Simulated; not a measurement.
Task: Each is relaxed and computed with PBEsol in a plane-wave PAW code. Which is the only metal?
A. Zn2SnO4, spinel
B. SiGeC2, P-4m2 (Si on 1a, C on 2g, Ge on 1c)
C. MgSnO3, cubic perovskite
D. SnGe3, P-4m2 (Ge on 2g, Ge on 1a, Sn on 1c)

Result: D, SnGe3, P-4m2 (Ge on 2g, Ge on 1a, Sn on 1c). SnGe3: metal; SiGeC2: gap 1.38 eV (indirect); Zn2SnO4: gap 0.44 eV (direct); MgSnO3: gap 0.97 eV (indirect). Constructed cells (a structure type filled with these elements, in neither database checked): MgSnO3, cubic perovskite. Typed or built starts, not in the databases checked: SnGe3, P-4m2 (Ge on 2g, Ge on 1a, Sn on 1c); SiGeC2, P-4m2 (Si on 1a, C on 2g, Ge on 1c). Standing as an ambient phase not checked: Zn2SnO4, spinel. Unstable at this level: MgSnO3, cubic perovskite. All cells were relaxed under the symmetry of their starts (and spin orders); stability against distortions was not tested throughout. Spin–orbit coupling is left out wherever it is not named.

Potentials: the earlier of the program's two PAW sets. The files were generated under PBE; for other functionals the program regenerates the frozen cores, and for LDA and PBEsol the local potential too.
